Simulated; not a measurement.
# A decomposition energy, worked out: KBRu

All numbers below come from an electronic-structure code, DFT PBE, scalar-relativistic, plane waves, PAW. All cells share a 420 eV cutoff and Γ-centred k meshes spaced at most about 0.3 Å⁻¹ (about 0.25 or finer for metals, 2π included). No spin polarisation.

The zero of energy is the elements' standard structures at the same level; no fitted shifts are applied.

Temperature and zero-point effects are left out.

A trial structure of KBRu (reached from: random cell; relaxed: space group P4/mmm (No. 123), a = 3.008 Å, c = 5.961 Å) has a formation energy of 0.303 eV/atom. At its composition the lowest mixture among the elements and 5 reference phases computed alike (others may be missing) consists of these:

```json
{"phase": "K (solid)", "source": "element", "ΔE_f (eV/atom)": "-0.001"}
{"phase": "Ru (solid)", "source": "element", "ΔE_f (eV/atom)": "0.000"}
{"phase": "B3Ru2 (P6_3/mmc)", "source": "COD", "ΔE_f (eV/atom)": "-0.330"}
```

The lowest database cell of K (-0.001) lies slightly below the reference, hence the non-zero entry.

Q: Write the balanced decomposition and find its energy per atom, per formula unit and per mole of formula units.

A: Balancing K, B and Ru gives 3 KBRu → 3 K + Ru + B3Ru2. The left side holds 9 atoms, and the products take 3/9 (K), 1/9 (Ru) and 5/9 (B3Ru2) of them. The mixture therefore lies at 3/9 × (-0.001) + 1/9 × (0.000) + 5/9 × (-0.330) = -0.184 eV/atom. The reaction energy is -0.184 − (0.303) = -0.487 eV/atom. Times 3 atoms that is -1.461 eV per KBRu, and times 96.485 it is -141 kJ per mole of KBRu. Decomposition is downhill, so the trial structure is unstable against this mixture.
